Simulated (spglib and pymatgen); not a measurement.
# Sr(GaH)2: a form to analyse

Space group P-3m1 (No. 164); a = 4.3774 Å, b = 4.3774 Å, c = 4.7211 Å, α = 90.00°, β = 90.00°, γ = 120.00°

```csv
atom,site,symmetry,x,y,z
Sr,1a,-3m.,0.0000,0.0000,0.0000
Ga,2d,3m.,0.3333,0.6667,0.4632
H,2d,3m.,0.3333,0.6667,0.1078
```

Task: List the spots of the zero-order Laue zone for the beam along [101].

Result: one of each Friedel pair, out to 0.97 1/Å (kinematic intensities, thin crystal, no double diffraction; above 0.5 % of the strongest):

```csv
hkl,g (1/Å),d (Å),I (%)
010,0.264,3.791,2.1
1 0 -1,0.338,2.956,100
1 -1 -1,0.338,2.956,41
1 1 -1,0.504,1.986,1.9
1 -2 -1,0.504,1.986,1.9
2 -1 -2,0.623,1.605,44
2 0 -2,0.677,1.478,3.9
1 2 -1,0.729,1.371,9.6
1 -3 -1,0.729,1.371,24
030,0.791,1.264,32
2 -3 -2,0.816,1.225,2.5
3 -1 -3,0.944,1.059,20
3 -2 -3,0.944,1.059,1.2
1 3 -1,0.974,1.026,12
1 -4 -1,0.974,1.026,4.8
```

Coordinates from mp-978854 of the Materials Project (computed, not measured). Worked out with spglib and pymatgen to 0.01 Å.
